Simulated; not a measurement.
A scan (energy against volume; even scaling of the relaxed cell, symmetry kept) gave these values. These are PBE (plane waves to 420 eV, PAW, scalar-relativistic) values and carry that method's errors.

| Item | Value |
|---|---|
| Bulk modulus B₀ (third-order Birch-Murnaghan fit) | 48.3 GPa |
| Pressure derivative B₀′ (fit) | 4.8 |
| Equilibrium volume of the fit | 29.60 Å³/atom |

Of these crystals, all scanned alike, which one is it?
(A) Cs₂AgBiBr₆ (double-perovskite type, space group Fm-3m)
(B) InAs (zinc blende)
(C) hypothetical WGe₂ (fluorite type, space group Fm-3m)

B, InAs (zinc blende). The others have, for the bulk modulus: WGe2 119 GPa, Cs2AgBiBr6 20.5 GPa

All were relaxed with their symmetry unable to fall. At this level the bands of InAs touch or barely overlap; measurements give the solid a gap. Spin-orbit coupling is left out. WGe2 is run without spin polarisation. WGe2 was placed on the fluorite prototype; in this space group it isn't among the measured cells at hand, so it is a hypothetical phase, unless it forms under other conditions.

(Under strain, the slope of the energy per volume gives the stress and its curvature an elastic modulus.)
